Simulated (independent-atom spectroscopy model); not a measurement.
Simulated for a thin foil from relativistic binary-encounter-Bethe cross sections with tabulated yields, Coster-Kronig feeding and branching; no absorption or detector response. Only a fixed set of main lines is modelled (Kα, Kβ; from Sc Lℓ, Lη, Lα, Lβ1-4,6,15, Lγ1-3; from Gd Mα and Mβ, which are rough), and Siegbahn partners within 80 eV are merged at their weighted mean. Lines under 0.5 % are left out. Conditions: 100 keV beam, spectrum up to 40 keV.

Question: Every element of the compound shows at least one peak. Which elements are present, and in what ratio?

```tsv
energy (keV)	relative intensity
0.556	5.0
0.568	1.4
0.637	37.3
0.648	11.5
0.677	100.0
0.720	2.3
2.270	87.5
2.362	45.8
5.895	52.7
6.490	7.1
8.953	2.4
10.172	4.8
10.268	42.0
11.812	0.60
11.931	2.0
12.213	15.9
12.269	8.9
12.390	2.3
14.291	3.2
14.625	0.52
14.738	0.63
```

In this model the signal per atom, relative to the largest, is 0.602 for the peak at 5.895, 0.381 for the peak at 0.677, 1.00 for the peak at 2.270.

Answer: MnTlF₃. Assignments: 0.556 Mn Lℓ, 0.568 Mn Lη, 0.637 Mn Lα1,2, 0.648 Mn Lβ1, 0.677 F Kα1,2, 0.720 Mn Lβ3,4, 2.270 Tl Mα1,2, 2.362 Tl Mβ, 5.895 Mn Kα1,2, 6.490 Mn Kβ1,3, 8.953 Tl Lℓ, 10.172 Tl Lα2, 10.268 Tl Lα1, 11.812 Tl Lβ6, 11.931 Tl Lβ4, 12.213 Tl Lβ1, 12.269 Tl Lβ2,15, 12.390 Tl Lβ3, 14.291 Tl Lγ1, 14.625 Tl Lγ2, 14.738 Tl Lγ3. Intensity over signal per atom gives Mn 52.7/0.602 ≈ 87, F 100.0/0.381 ≈ 260, Tl 87.5/1.00 ≈ 87, in the ratio 1 : 3 : 1.
